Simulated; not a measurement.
# MoRu3: computed property card

MoRu$_{3}$:
```xyz
4
Lattice="3.8091 0.0000 0.0000 0.0000 3.8091 0.0000 0.0000 0.0000 3.8091" Properties=species:S:1:pos:R:3 pbc="T T T"
Ru     0.0000     1.9046     1.9046
Ru     1.9046     1.9046     0.0000
Ru     1.9046     0.0000     1.9046
Mo     0.0000     0.0000     0.0000
```

Space group Pm-3m (No. 221), Cu3Au type; conventional cell a = b = c = 3.8091 Å, α = β = γ = 90.00°.

Method: PBEsol in a plane-wave PAW code. Structure relaxed to zero pressure with the same functional. Other levels are named where they apply.

**Cell and energy**

| Item | Result |
|---|---|
| Volume per atom | 13.82 Å³ |
| Density | 11.99 g/cm³ |
| Formation energy from the elements (no fitted shifts) | 4 meV/atom |

**Electronic structure**

| Property | Value |
|---|---|
| Electronic character | metallic (no gap) |
| Density of states at the Fermi level | 0.93 states/eV per atom (mean over ±0.08 eV) |
| Gap with spin–orbit coupling | none (metallic) |

**Mechanics**

| Property | Value |
|---|---|
| Bulk modulus (Birch–Murnaghan fit) | 325 GPa |
| Pressure derivative B′ | 4.6 |
| Elastic constants (relaxed ions, GPa) | C11 = 477, C12 = 250, C44 = 237 |
| Mechanical stability | stable (all eigenvalues of C positive) |
| Hill bulk and shear moduli | 326 and 176 GPa |
| Young's modulus | 448 GPa |
| Poisson's ratio | 0.27 |
| Debye temperature from the elastic constants | 529 K |

**Phonons**

| Property | Result |
|---|---|
| Highest zone-centre frequency | 176 cm⁻¹ |
| Zone-centre stability | no imaginary mode at Γ |

The cell is a constructed one: a structure type filled with these elements; neither database checked (COD, Materials Project) lists it. Its standing as an ambient phase is unchecked. The cell was relaxed with PBEsol under the symmetry of its start. The run is not spin-polarised. As this level gives no gap, shear constants depend on the k-mesh and smearing (Fermi–Dirac, 0.1 eV here). As this level gives no gap, phonon frequencies hold no LO–TO term and depend on the k-mesh and smearing (Fermi–Dirac, 0.1 eV here). The references are the lowest solids computed at this level, not always the standard phases. Spin–orbit coupling is left out wherever it is not named.

Potentials: the earlier of the program's two PAW sets. The files were generated under PBE; for other functionals the program regenerates the frozen cores, and for LDA and PBEsol the local potential too.
